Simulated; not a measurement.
According to DFT-PBEsol with PAW potentials, Ta in the diamond structure (Fd-3m) relaxes to a = 6.001 Å. Ta has 4 nearest neighbours from 2.60 Å (tetrahedral).

Electronic character: metallic (no gap). Gap from PBEsol with spin–orbit coupling: none (metallic).

The bulk modulus is 75.7 GPa. The relaxed-ion elastic constants in GPa are C11 = 2.6, C12 = 111, C44 = -292. The highest mode at Γ lies at 9.5 meV.

The start of the workflow was typed in or built on a structure type; neither database checked (COD, Materials Project) lists it. It is not the phase usual at ambient conditions (space group No. 229). The cell was relaxed with PBEsol under the symmetry of its start. At this level the phase is mechanically unstable. No spin polarisation was allowed. As this level gives no gap, shear constants depend on the k-mesh and smearing (Fermi–Dirac, 0.1 eV here). Scalar-relativistic: spin–orbit coupling is off unless named, which matters more the heavier the elements.

Potentials: the earlier of the program's two PAW sets. The files were generated under PBE; for other functionals the program regenerates the frozen cores, and for LDA and PBEsol the local potential too.
